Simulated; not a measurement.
A starting guess for NbRu:

```yaml
crystal:
  lattice:
    - [4.82280, 0.00000, 0.00000]
    - [0.00000, 2.80910, 0.00000]
    - [-1.68870, 0.00000, 6.74730]
  atoms:
    - { symbol: Nb, position: [0.74452, 0.00000, 0.33483] }
    - { symbol: Nb, position: [0.25548, 0.00000, 0.66517] }
    - { symbol: Nb, position: [0.00000, 0.00000, 0.00000] }
    - { symbol: Ru, position: [0.50000, 0.50000, 0.00000] }
    - { symbol: Ru, position: [0.25626, 0.50000, 0.33249] }
    - { symbol: Ru, position: [0.74374, 0.50000, 0.66751] }
```

### Question
What pressure and largest force component does PBEsol in a plane-wave PAW code find here?

### Answer
3.2 GPa and 0.51 eV/Å.

### Question
Cell and atoms are relaxed under the start's symmetry. What changes?

### Answer
The volume grows by 1.5 % and the energy changes by -113 meV/atom; space group P2/m. Structure at the end of this first relaxation, on a coarse k-mesh:
```yaml
crystal:
  lattice:
    - [4.55818, 0.00000, 0.02607]
    - [0.00000, 3.03816, 0.00000]
    - [-1.55957, 0.00000, 6.69148]
  atoms:
    - { symbol: Nb, position: [0.69074, 0.00000, 0.32350] }
    - { symbol: Nb, position: [0.30926, 0.00000, 0.67650] }
    - { symbol: Nb, position: [0.00000, 0.00000, 0.00000] }
    - { symbol: Ru, position: [0.50000, 0.50000, 0.00000] }
    - { symbol: Ru, position: [0.20558, 0.50000, 0.34810] }
    - { symbol: Ru, position: [0.79442, 0.50000, 0.65190] }
```

The start of the workflow was typed in or built on a structure type; neither database checked (COD, Materials Project) lists it. COD files the formula under space group No. 123, 221. Its standing as an ambient phase is unchecked. The cell was relaxed with PBEsol under the symmetry of its start; whether a distortion lowers the energy is not shown. The run is not spin-polarised.

Potentials: the later of the program's two PAW sets.
